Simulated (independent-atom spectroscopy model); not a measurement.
Model calculation of the angle-resolved photoelectron peak ratio of a uniform film on a substrate, with effective attenuation lengths from TPP-2M inelastic mean free paths (nominal band gaps) corrected for elastic scattering by the single-scattering albedo, Dirac-Hartree-Slater cross sections, magic-angle geometry in the dipole approximation. Angles are from the surface normal. Film Au (18.46 g/cm³) on SiO₂ (2.2 g/cm³), photon energy 1253.6 eV, peaks Au 4f7/2 (film) and O 1s (substrate).

Attenuation lengths: 1.08 nm for the film peak in the film, 0.762 nm for the substrate peak in the film and 2.05 nm in the substrate.

Question: The model is R = R∞·[1 − exp(−d/(L_f cos θ))]/exp(−d/(L_s cos θ)), with L_f and L_s the lengths of the film and substrate peaks in the film, and R∞ = 2.303 the ratio of the two bulk signals. How thick is the film?

```tsv
emission angle (°)	film/substrate ratio
0	55.2
10	58.3
20	69.2
30	94.7
40	159
45	229
```

Answer: d = 2.5 nm. At normal emission 1 − exp(−d/L_f) = 0.902 and exp(−d/L_s) = 0.0376, which gives R ≈ 55.2.
